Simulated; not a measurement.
A starting guess for BiB:

```xyz
2
Lattice="3.3048 0.0000 0.0000 0.0000 3.3048 0.0000 0.0000 0.0000 3.3048" Properties=species:S:1:pos:R:3 pbc="T T T"
B      0.0000     0.0000     0.0000
Bi     1.6524     1.6524     1.6524
```

Question: What pressure does r²SCAN in a plane-wave PAW code find here?

Answer: 3.3 GPa.

Question: Cell and atoms are relaxed under the start's symmetry. What changes?

Answer: The volume grows by 4.9 % and the energy changes by -9 meV/atom; space group Pm-3m. Structure at the end of this first relaxation, on a coarse k-mesh:
```xyz
2
Lattice="3.3578 0.0000 0.0000 0.0000 3.3578 0.0000 0.0000 0.0000 3.3578" Properties=species:S:1:pos:R:3 pbc="T T T"
B      0.0000     0.0000     0.0000
Bi     1.6789     1.6789     1.6789
```

The cell is a constructed one: a structure type filled with these elements; neither database checked (COD, Materials Project) lists it. Its standing as an ambient phase is unchecked. Symmetry was held in the r²SCAN relaxation; whether a distortion lowers the energy is not shown. Scalar-relativistic: spin–orbit coupling is off unless named, which matters more the heavier the elements.

Potentials: the later of the program's two PAW sets.
